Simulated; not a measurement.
One crystal and one scan (energy against volume) at two levels, r2SCAN+rVV10 (plane waves to 500 eV, PAW, scalar-relativistic) and PBE-D3(BJ) (plane waves to 420 eV, PAW, scalar-relativistic), each from its own relaxed cell and on its own mesh. The cell shown is that of r2SCAN+rVV10.

PbI₂ (CdI2 type)

```
CELL_PARAMETERS angstrom
      4.55992     0.00000     0.00000
     -2.27996     3.94901     0.00000
      0.00000     0.00000     7.05391
ATOMIC_POSITIONS crystal
  Pb 0.00000 0.00000 0.00000
  I  0.33333 0.66667 0.26672
  I  0.66667 0.33333 0.73328
```

This relaxed cell (volume V₀) is scaled evenly in all directions, its shape held. The atoms relax within the cell's symmetry.

The energy includes the smearing's −TS. PbI2 was relaxed with its symmetry unable to fall. Spin-orbit coupling is left out, though I and Pb are heavy. With the shape held, the modulus is that of even scaling; a crystal free to change shape is softer. Percentages come from the unrounded values. Both scans cover V/V₀ from 0.940 to 1.060.

Results of r2SCAN+rVV10:

```
Item                                                                         Result
---------------------------------------------------------------------------  ------
Lattice constant c (Å)                                                        7.054
Relaxed volume (Å³/atom)                                                      42.34
Band gap of the relaxed cell, no spin-orbit coupling (eV)                      2.58
Pressure at the smallest volume (GPa)                                          1.13
Energy cost of the largest compression (meV/atom)                               8.2
Energy cost of the largest expansion (meV/atom)                                 5.8
Bulk modulus at fixed cell shape B₀ (third-order Birch-Murnaghan fit) (GPa)    14.5
Pressure derivative B₀′ (fit)                                                   7.3
```

Task: Estimate the PBE-D3(BJ) values.

Result: 
| quantity | PBE-D3(BJ) | r2SCAN+rVV10 − PBE-D3(BJ) |
|---|---|---|
| Lattice constant c (Å) | 6.973 | +0.081 (+1.2 %) |
| Relaxed volume (Å³/atom) | 41.84 | +0.50 (+1.2 %) |
| Band gap of the relaxed cell, no spin-orbit coupling (eV) | 2.18 | +0.40 (+18 %) |
| Pressure at the smallest volume (GPa) | 1.07 | +0.06 (+5 %) |
| Energy cost of the largest compression (meV/atom) | 7.7 | +0.5 (+7 %) |
| Energy cost of the largest expansion (meV/atom) | 5.6 | +0.2 (+4 %) |
| Bulk modulus at fixed cell shape B₀ (third-order Birch-Murnaghan fit) (GPa) | 13.9 | +0.6 (+4 %) |
| Pressure derivative B₀′ (fit) | 7.1 | +0.2 (+3 %) |

r2SCAN+rVV10 gives the higher value for: lattice constant c; relaxed volume; band gap of the relaxed cell, no spin-orbit coupling; pressure at the smallest volume; energy cost of the largest compression; bulk modulus at fixed cell shape B₀.

(A scan under strain: stresses follow from slopes of the energy per volume, elastic moduli from its curvatures.)
